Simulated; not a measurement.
NiO:
```xyz
4
Lattice="1.4738 0.8509 4.7931 -1.4738 0.8509 4.7931 0.0000 -1.7018 4.7931" Properties=species:S:1:pos:R:3 pbc="T T T"
O      0.0000     0.0000     3.5948
Ni     0.0000     0.0000     0.0000
O      0.0000     0.0000    10.7845
Ni     0.0000     0.0000     7.1896
```
Starting moments (μB, in the order of the atoms O Ni O Ni): 0.0 1.5 0.0 -1.5.

Relaxed with r²SCAN. Special points in fractions of this cell's reciprocal vectors: Γ (0.000, 0.000, 0.000); T (0.500, 0.500, 0.500); H2 (0.812, 0.188, 0.500); H0 (0.500, -0.188, 0.188); L (0.500, 0.000, 0.000); S0 (0.344, -0.344, 0.000); S2 (0.656, 0.000, 0.344); F (0.500, 0.000, 0.500).

Question: List the band energies nearest the valence-band maximum at these points for DFT-r²SCAN with PAW potentials.

Answer: In eV from the valence-band maximum; about four levels below and three above (degenerate sets whole), none deeper than 8.9 eV; points with the same levels are listed once.

| k | below | above |
|---|---|---|
| Γ ↑ | -1.54 -1.54 -0.54 -0.54 -0.39 | 3.16 3.30 3.30 |
| T ↑ | -0.85 -0.85 -0.69 -0.06 -0.06 | 2.95 2.95 5.84 |
| H2 ↑ | -0.69 -0.53 -0.32 -0.25 | 3.04 3.12 10.13 |
| L ↑ | -0.67 -0.39 -0.39 -0.22 | 2.99 3.05 9.19 |
| S0 ↑ | -0.70 -0.56 -0.34 -0.25 | 3.05 3.12 10.28 |
| F ↑ | -0.92 -0.34 -0.29 -0.20 | 3.41 3.55 7.21 |

Space group R-3m (nearly rock salt). The cell lies within 0.08 Å of space group Fm-3m (rock salt), so the lower symmetry may be a remainder of the relaxation or due to the spin order. The r²SCAN relaxation kept the symmetry of its start, as lowered by the spin order. Spin order of the final state: antiferromagnetic, chosen from 3 collinear starts compared on coarse meshes (ties went to the first, and starts can fall back to one state), not a proven ground state. Textbook magnetic order: antiferromagnetic. Other orbital occupations within this spin state were not tried. No Hubbard U is applied. Point labels and valley counts follow the cell and symmetry of the run, lower than the named group.

Potentials: the later of the program's two PAW sets.
